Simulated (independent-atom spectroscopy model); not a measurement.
X-ray reflectivity of In / WO₃ / GaN

Calculated: specular X-ray reflectivity by Parratt recursion with Névot-Croce roughness and Henke factors; no beam divergence or background; θ is the grazing angle of incidence, not 2θ. Photon energy 6930.3 eV; layers from the top.

| layer | density (g/cm³) | thickness (nm) | roughness of its top (nm) |
| --- | --- | --- | --- |
| In | 7.21 | 6.64 | 0.65 |
| WO₃ | 6.99 | 14.1 | 0.68 |
| GaN | 6.15 | substrate | 0.35 |

(θ (°), log₁₀ R): (0.100, -0.03), (0.150, -0.04), (0.200, -0.06), (0.250, -0.08), (0.300, -0.12), (0.350, -0.17), (0.400, -0.40), (0.450, -0.80), (0.500, -1.13), (0.550, -1.30), (0.600, -1.53), (0.650, -1.80), (0.700, -1.99), (0.750, -2.13), (0.800, -2.34), (0.850, -2.59), (0.900, -2.75), (0.950, -2.81), (1.000, -2.90), (1.050, -3.06), (1.100, -3.18), (1.150, -3.21), (1.200, -3.24), (1.250, -3.35), (1.300, -3.53), (1.350, -3.66), (1.400, -3.71), (1.450, -3.79), (1.500, -3.97), (1.550, -4.20), (1.600, -4.31), (1.650, -4.31), (1.700, -4.37), (1.750, -4.54), (1.800, -4.71), (1.850, -4.71), (1.900, -4.67), (1.950, -4.74), (2.000, -4.94), (2.050, -5.12), (2.100, -5.14), (2.150, -5.13), (2.200, -5.26), (2.250, -5.54), (2.300, -5.79), (2.350, -5.75), (2.400, -5.70), (2.450, -5.84), (2.500, -6.17), (2.550, -6.33)

The reflectivity stays below one half from 0.4° on. Away from its ends the grid shows 2 minima deeper than 0.02 in log₁₀ R, and log₁₀ R is -6.3 at 2.55°.
